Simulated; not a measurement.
CaGeO3:
```cif
data_Ca4Ge4O12
_chemical_formula_sum 'Ca4 Ge4 O12'
_space_group_name_H-M_alt 'Pnma'
_space_group_IT_number 62
_space_group_name_Hall '-P 2ac 2n'
_cell_length_a 5.30459
_cell_length_b 7.45363
_cell_length_c 5.25974
_cell_angle_alpha 90.000
_cell_angle_beta 90.000
_cell_angle_gamma 90.000
loop_
_atom_site_label
_atom_site_type_symbol
_atom_site_symmetry_multiplicity
_atom_site_Wyckoff_symbol
_atom_site_fract_x
_atom_site_fract_y
_atom_site_fract_z
_atom_site_occupancy
Ca1 Ca 4 c 0.04083 0.25000 0.99126 1
Ge1 Ge 4 b 0.00000 0.00000 0.50000 1
O1 O 8 d 0.21169 0.53842 0.21044 1
O2 O 4 c 0.48491 0.25000 0.07375 1
```

Relaxed at zero pressure with PBEsol (plane waves, PAW).

Q: The volume is raised by 3 % and shape and atoms relax at that volume. What pressure results, and how do the axes share the change?

A: -5.1 GPa; a 1.0 %, b 1.0 %, c 1.0 %; the energy rises by 5 meV/atom.

Q: The gap sampled on the k-mesh is 2.37 eV before. And after?

A: 2.09 eV.

Q: Give the new structure.

A: 
Space group Pnma (No. 62); a = 5.3602 Å, b = 7.5257 Å, c = 5.3100 Å, α = β = γ = 90.00°

```
atom  site  symmetry       x       y       z
----  ----  --------  ------  ------  ------
Ca      4c       .m.  0.0413  0.2500  0.9911
Ge      4b        -1  0.0000  0.0000  0.5000
O       8d         1  0.2121  0.5385  0.2108
O       4c       .m.  0.4836  0.2500  0.0736
```

The phase is kept; no other phase was compared at this pressure.

The workflow started from a Materials Project entry (that database holds measured and hypothetical structures alike); the Crystallography Open Database files this formula in space group No. 62, but the cells were not matched. Its standing as an ambient phase is unchecked. The PBEsol relaxation kept the symmetry of its start; whether a distortion lowers the energy is not shown. Spin–orbit coupling is left out wherever it is not named.

Potentials: the later of the program's two PAW sets.
